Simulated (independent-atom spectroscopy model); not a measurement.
## X-ray reflectivity of Pt / Si

Simulated: specular X-ray reflectivity by Parratt recursion with Névot-Croce roughness and Henke factors; no beam divergence or background; θ is the grazing angle of incidence, not 2θ. Photon energy 8047.8 eV; layers from the top.

```tsv
layer	density (g/cm³)	thickness (nm)	roughness of its top (nm)
Pt	20.73	5.43	0.49
Si	2.33	substrate	0.73
```

```tsv
θ (°)	log₁₀ R
0.1	-0.02
0.15	-0.03
0.2	-0.04
0.25	-0.06
0.3	-0.08
0.35	-0.11
0.4	-0.15
0.45	-0.20
0.5	-0.27
0.55	-0.35
0.6	-0.47
0.65	-0.62
0.7	-0.80
0.75	-1.03
0.8	-1.31
0.85	-1.65
0.9	-2.08
0.95	-2.59
1	-2.95
1.05	-2.80
1.1	-2.59
1.15	-2.48
1.2	-2.44
1.25	-2.46
1.3	-2.51
1.35	-2.61
1.4	-2.73
1.45	-2.89
1.5	-3.08
1.55	-3.30
1.6	-3.54
1.65	-3.79
1.7	-3.98
1.75	-4.05
1.8	-4.03
1.85	-3.99
1.9	-3.97
1.95	-3.97
2	-4.00
2.05	-4.05
2.1	-4.13
2.15	-4.24
2.2	-4.36
2.25	-4.49
2.3	-4.64
2.35	-4.78
2.4	-4.92
2.45	-5.05
2.5	-5.14
2.55	-5.21
```

The reflectivity stays below one half from 0.55° on. Away from its ends the grid shows 2 minima deeper than 0.02 in log₁₀ R, and log₁₀ R is -5.2 at 2.55°.
